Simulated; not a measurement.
# A family in space group Pm-3m

The calculation used DFT, PBEsol, all-electron LAPW, scalar-relativistic.

All cells have space group Pm-3m and are held fixed (conventional cell and sites). Prototypes and MP cells are computed structures that needn't be known or stable phases of these compounds. Gaps are the smallest over the k mesh and a high-symmetry path; Bader charges come from PAW runs of the same cells. Semilocal functionals give too small gaps and can close them; gaps under 0.4 eV may also close off the mesh.

No spin–orbit coupling, which matters for the heavy atoms here.

Semilocal functionals without a Hubbard term describe localised f shells poorly; where the shell is localised, the real material differs.

CuPd: a = 2.98 Å, b = 2.98 Å, c = 2.98 Å; Cu 1a (0.000 0.000 0.000), Pd 1b (0.500 0.500 0.500); 12×12×12 mesh, smearing 0.08 eV, MP-relaxed cell mp-1018029
RbTi: a = 4.01 Å, b = 4.01 Å, c = 4.01 Å; Rb 1a (0.000 0.000 0.000), Ti 1b (0.500 0.500 0.500); 10×10×10 mesh, smearing 0.03 eV, CsCl type, relaxed by us
MgPd: a = 3.16 Å, b = 3.16 Å, c = 3.16 Å; Mg 1a (0.000 0.000 0.000), Pd 1b (0.500 0.500 0.500); 13×13×13 mesh, smearing 0.08 eV, MP-relaxed cell mp-506
TiTc: a = 3.09 Å, b = 3.09 Å, c = 3.09 Å; Ti 1b (0.500 0.500 0.500), Tc 1a (0.000 0.000 0.000); 11×11×11 mesh, smearing 0.05 eV, MP-relaxed cell mp-11573
YbTl: a = 3.86 Å, b = 3.86 Å, c = 3.86 Å; Yb 1b (0.500 0.500 0.500), Tl 1a (0.000 0.000 0.000); 9×9×9 mesh, smearing 0.05 eV, MP-relaxed cell mp-11576
CaHg: a = 3.75 Å, b = 3.75 Å, c = 3.75 Å; Ca 1a (0.000 0.000 0.000), Hg 1b (0.500 0.500 0.500); 9×9×9 mesh, smearing 0.08 eV, MP-relaxed cell mp-11286

```json
{"compound": "CuPd", "P (GPa)": "-3.4", "gap (eV)": "none", "Bader charges (e)": "Cu +0.24, Pd -0.24"}
{"compound": "RbTi", "P (GPa)": "0.0", "gap (eV)": "none", "Bader charges (e)": "Rb +0.30, Ti -0.30"}
{"compound": "MgPd", "P (GPa)": "-1.1", "gap (eV)": "none", "Bader charges (e)": "Mg +1.53, Pd -1.53"}
{"compound": "TiTc", "P (GPa)": "-5.3", "gap (eV)": "none", "Bader charges (e)": "–"}
{"compound": "YbTl", "P (GPa)": "-2.8", "gap (eV)": "none", "Bader charges (e)": "Yb +1.15, Tl -1.15"}
```

Q: Predict the row of CaHg (its pressure aside) (no spin polarisation).

A: Gap (eV): none, Bader charges (e): Ca +1.28, Hg -1.28.

Cost: 11 timed runs behind this (inputs of 2 atoms) needed 8.7 to 60 s of wall time each (median 22 s), on one thread of various Arm Neoverse and Intel Xeon processors (where recorded). Launch command of the longest: `dft run input.yaml --threads 1 --pin off --max-ram 3072MiB --backend cpu --events-out ev --progress --plain --runs-dir out`. Some hosts were shared, so the times are rough. The program was a development build.
